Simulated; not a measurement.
Q: BaO2 (MoSi2 or CaC2 type, I4/mmm) is relaxed with plane-wave PAW LDA. What lattice parameters of the conventional cell result?

A: a = 3.734 Å, c = 6.640 Å.

Q: Give the free coordinates with the occupied sites.

A: In one choice of origin and axes:

```json
[
 {"atom": "Ba", "site": "2a", "symmetry": "4/mmm", "x": "0.0000", "y": "0.0000", "z": "0.0000"},
 {"atom": "O", "site": "4e", "symmetry": "4mm", "x": "0.0000", "y": "0.0000", "z": "0.3907"}
]
```

Q: Is it a metal or does it have a gap at this level?

A: A gap of 1.93 eV, direct.

The workflow started from a Materials Project entry (that database holds measured and hypothetical structures alike); the Crystallography Open Database files this formula in space group No. 139, but the cells were not matched. Its standing as an ambient phase is unchecked. The cell was relaxed with LDA under the symmetry of its start; whether a distortion lowers the energy is not shown. Scalar-relativistic: spin–orbit coupling is off unless named, which matters more the heavier the elements.

Potentials: the later of the program's two PAW sets.
